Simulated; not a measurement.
**Scan of one atom of the cell for Mg2Sn (antifluorite type, space group Fm-3m)**

Relaxed Mg2Sn (antifluorite type, space group Fm-3m):

```
Mg2Sn
1.0
    0.00000     3.40801     3.40801
    3.40801     0.00000     3.40801
    3.40801     3.40801     0.00000
Sn Mg
1 2
Direct
  0.00000   0.00000   0.00000
  0.25000   0.25000   0.25000
  0.75000   0.75000   0.75000
```

In each cell atom 1 (Sn, nearest neighbour Mg at 2.951 Å; its periodic images, 4.8 Å or more away, move with it) moves by s·(0.000, 0.000, 1.000) (along Cartesian z), the rest being held.

The numbers are results of PBE (plane waves to 420 eV, PAW, scalar-relativistic), not measurements. k mesh 10×10×10 (Γ-centred), Fermi-Dirac smearing 0.05 eV. Energies are smeared free energies. Compression counts positive. With partly filled bands, energies and forces of such displacements shift with the k mesh and the smearing. F∥ is the force on the atom along that direction. At this level the bands of Mg2Sn touch or barely overlap; measurements give the solid a gap. Mg2Sn was relaxed with its symmetry unable to fall. The PAW data are the program's earlier set. ΔE is measured from the undisplaced structure.

```json
[
 {"s (Å)": "-0.300", "ΔE (eV/cell)": "0.188", "P (GPa)": "1.2", "F∥ (eV/Å)": "1.238"},
 {"s (Å)": "-0.240", "ΔE (eV/cell)": "0.121", "P (GPa)": "0.8", "F∥ (eV/Å)": "1.000"},
 {"s (Å)": "-0.180", "ΔE (eV/cell)": "0.068", "P (GPa)": "0.4", "F∥ (eV/Å)": "0.756"},
 {"s (Å)": "-0.120", "ΔE (eV/cell)": "0.030", "P (GPa)": "0.2", "F∥ (eV/Å)": "0.507"},
 {"s (Å)": "-0.060", "ΔE (eV/cell)": "0.008", "P (GPa)": "0.1", "F∥ (eV/Å)": "0.254"},
 {"s (Å)": "0.000", "ΔE (eV/cell)": "0.000", "P (GPa)": "0.0", "F∥ (eV/Å)": "0.000"},
 {"s (Å)": "0.060", "ΔE (eV/cell)": "0.008", "P (GPa)": "0.1", "F∥ (eV/Å)": "-0.254"},
 {"s (Å)": "0.120", "ΔE (eV/cell)": "0.030", "P (GPa)": "0.2", "F∥ (eV/Å)": "-0.507"},
 {"s (Å)": "0.180", "ΔE (eV/cell)": "0.068", "P (GPa)": "0.4", "F∥ (eV/Å)": "-0.756"},
 {"s (Å)": "0.240", "ΔE (eV/cell)": "0.121", "P (GPa)": "0.8", "F∥ (eV/Å)": "-1.000"},
 {"s (Å)": "0.300", "ΔE (eV/cell)": "0.188", "P (GPa)": "1.2", "F∥ (eV/Å)": "-1.238"}
]
```

Read from the data:

| Quantity | Value |
|---|---|
| Energy at s = 0.300 Å | 188 meV/cell |
| Force along the line at s = -0.300 Å | 1.24 eV/Å |
| Symmetry of the curve | even: the same for both signs |
| Shape of the curve | a single well with its minimum at or next to zero displacement |
| Force constant k = d²E/ds² at s = 0 (finite differences) | 4.24 eV/Å² |
| Harmonic estimate at the end of the scan | ½ks² = 191 meV/cell against the computed 188 meV/cell, so the well is close to harmonic there |

(For displaced atoms, the force is minus the slope of the energy, and its curvature is a force constant, which sets phonon frequencies.)
